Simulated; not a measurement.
A starting guess for Si:

```yaml
crystal:
  lattice:
    - [0.00000, 2.71500, 2.71500]
    - [2.71500, 0.00000, 2.71500]
    - [2.71500, 2.71500, 0.00000]
  atoms:
    - { symbol: Si, position: [0.50000, 0.50000, 0.50000] }
    - { symbol: Si, position: [0.75000, 0.75000, 0.75000] }
```

What pressure does r²SCAN (plane waves, PAW) find here?

0.8 GPa.

Cell and atoms are relaxed under the start's symmetry. What changes?

The volume grows by 0.8 % and the energy falls by less than 1 meV/atom; space group Fd-3m. Structure at the end of this first relaxation, on an 8×8×8 k-mesh:
```yaml
crystal:
  lattice:
    - [0.00000, 2.72204, 2.72204]
    - [2.72204, 0.00000, 2.72204]
    - [2.72204, 2.72204, 0.00000]
  atoms:
    - { symbol: Si, position: [0.50000, 0.50000, 0.50000] }
    - { symbol: Si, position: [0.75000, 0.75000, 0.75000] }
```

Symmetry was held in the r²SCAN relaxation.

Potentials: the earlier of the program's two PAW sets. The files were generated under PBE; for other functionals the program regenerates the frozen cores, and for LDA and PBEsol the local potential too.
